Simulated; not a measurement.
An input:

Input:
```yaml
crystal:
  lattice:
    - [-2.025, 2.025, 3.575]
    - [2.025, -2.025, 3.575]
    - [2.025, 2.025, -3.575]
  atoms:
    - { symbol: La, position: [0.0, 0.0, 0.0] }
    - { symbol: B, position: [0.384615, 0.384615, 0.0] }
    - { symbol: B, position: [0.615385, 0.615385, 0.0] }
kpoints:
  mp_grid: { grid: [8, 8, 8] }
hamiltonian:
  xc: r2scan
  pseudopotentials: { paw: { folder: ./paw }, kind: paw }
scf:
  occupations: { method: gaussian, width: 0.05 }
relax:
  f_tol: 0.02
  max_steps: 150
  cell: {}
output: { eigenvalues: true }
```

Task: How many symmetry operations and irreducible k-points will the run report?

Result: 16 operations, 59 of 512 k-points.

Task: With a cutoff of 500 eV, how many plane waves at Γ?

Result: 1485.

It took very roughly 60 core-seconds on shared server cores.

Space group I4/mmm (MoSi2 or CaC2 type). The start of the workflow was typed in or built on a structure type; neither database checked (COD, Materials Project) lists it. Whether it is the stable phase at ambient conditions was not checked. Symmetry was held in the r²SCAN relaxation; whether a distortion lowers the energy is not shown. Its formation energy is positive at this level, so the cell may be metastable or incomplete. Spin–orbit coupling is left out wherever it is not named.

Potentials: the earlier of the program's two PAW sets. The files were generated under PBE; for other functionals the program regenerates the frozen cores, and for LDA and PBEsol the local potential too.

The program is a plane-wave DFT code.
